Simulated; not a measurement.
## Ge2F and its competing phases

Level of theory: DFT PBE, scalar-relativistic, plane waves, PAW. Settings: cutoff 420 eV, Γ-centred meshes spaced at most about 0.3 Å⁻¹, and about 0.25 Å⁻¹ or finer for metals (2π included), Gaussian smearing. No spin polarisation.

The zero of energy is the elements' standard structures at the same level (F₂ as a molecule); no fitted shifts are applied.

All energies are static (0 K, no zero-point motion). No dispersion correction is applied, so the spacing and binding between layers, chains or molecules are poorly described (GeF2 P2_12_12_1). In Ge2F Immm an odd number of electrons in the primitive cell allows no gap without spin; a larger cell or a magnetic state could open one.

The competitors are the elements and 5 reference phases of this chemical system (from databases or known types: Ge3F8, Ge5F12, Ge7F16, GeF2, GeF4), relaxed at the same level; other known phases may be missing.

The candidate was reached from: Te2Au type (C2/m), changed on relaxing.

```
Ge F
1.0
    -1.45862    2.44212    3.64314
     1.45862   -2.44212    3.64314
     1.45862    2.44212   -3.64314
Ge F
2 1
Direct
  0.71634 0.71634 0.00000
  0.28366 0.28366 0.00000
  0.00000 0.00000 0.00000
```

Question: Where does it stand against these competitors?

Answer: Not stable. Its formation energy is -0.669 eV/atom. The lowest competing mixture at this composition is this:

```json
{"phase": "Ge", "space group": "-", "source": "element", "share of atoms": "0.5000", "ΔE_f (eV/atom)": "-0.0032"}
{"phase": "GeF2", "space group": "P2_12_12_1 (No. 19)", "source": "COD", "share of atoms": "0.5000", "ΔE_f (eV/atom)": "-2.095"}
```

The lowest database cell of Ge (-0.0032) lies slightly below the reference, hence the non-zero entry.

The mixture lies at -1.049 eV/atom, and the candidate lies 0.38 eV/atom above it. The candidate matches no cell in the subsets of the Crystallography Open Database and the Materials Project at hand. The margin is far too high for a likely synthesis.
